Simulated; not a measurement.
A starting guess for O:

```
CELL_PARAMETERS angstrom
      2.07700     0.00000     0.00000
      0.00000     2.07700     0.00000
      0.00000     0.00000     2.07700
ATOMIC_POSITIONS crystal
  O  0.00000 0.00000 0.00000
```
Starting moments (μB, in the order of the atoms O): 1.0.

**Question.** What pressure does plane-wave PAW PBE find here?

**Answer.** -15.7 GPa.

**Question.** Cell and atoms are relaxed under the start's symmetry. What changes?

**Answer.** The volume shrinks by 11.3 % and the energy changes by -55 meV/atom; space group Pm-3m. Structure at the end of this first relaxation, on a coarse k-mesh:
```
CELL_PARAMETERS angstrom
      1.99572     0.00000     0.00000
      0.00000     1.99572     0.00000
      0.00000     0.00000     1.99572
ATOMIC_POSITIONS crystal
  O  0.00000 0.00000 0.00000
```

A made-up cell: these elements were put on the sites of a structure type; neither database checked (COD, Materials Project) lists it. It is not the usual solid phase (space group No. 12). Symmetry was held in the PBE relaxation; whether a distortion lowers the energy is not shown. The workflow began spin-polarised and lost its moments. The substance is a gas or liquid at ambient conditions.

Potentials: the later of the program's two PAW sets.
